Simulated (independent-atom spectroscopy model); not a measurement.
Calculated: specular X-ray reflectivity by Parratt recursion with Névot-Croce roughness and Henke factors; no beam divergence or background; θ is the grazing angle of incidence, not 2θ. Photon energy 6930.3 eV (λ = 1.7890 Å).

Q: A film of Cu lies on Si (density 2.33 g/cm³, roughness 0.63 nm). What thickness, density and surface roughness give this curve?

(θ (°), log₁₀ R): (0.100, -0.01), (0.150, -0.01), (0.200, -0.01), (0.250, -0.02), (0.300, -0.02), (0.350, -0.04), (0.400, -0.06), (0.450, -0.16), (0.500, -0.70), (0.550, -1.64), (0.600, -1.09), (0.650, -1.31), (0.700, -2.09), (0.750, -2.62), (0.800, -1.95), (0.850, -1.92), (0.900, -2.25), (0.950, -3.12), (1.000, -3.25), (1.050, -2.65), (1.100, -2.58), (1.150, -2.82), (1.200, -3.51), (1.250, -4.29), (1.300, -3.37), (1.350, -3.17), (1.400, -3.30), (1.450, -3.76), (1.500, -5.11), (1.550, -4.24), (1.600, -3.80), (1.650, -3.78), (1.700, -4.05), (1.750, -4.79), (1.800, -5.62), (1.850, -4.55), (1.900, -4.34), (1.950, -4.44), (2.000, -4.85), (2.050, -6.11)

A: The curve was made with thickness 17.8 nm, density 8.23 g/cm³ and roughness 0.72 nm. In a fit the fringe spacing fixes the thickness, the fringe contrast, and the critical angle where the film's is the higher one, the density, and the decay at high angle the roughness. Three successive clear minima on this grid, from 1.25° to 1.8°, give λ/(2Δsin θ) ≈ 19 nm without a refraction correction.
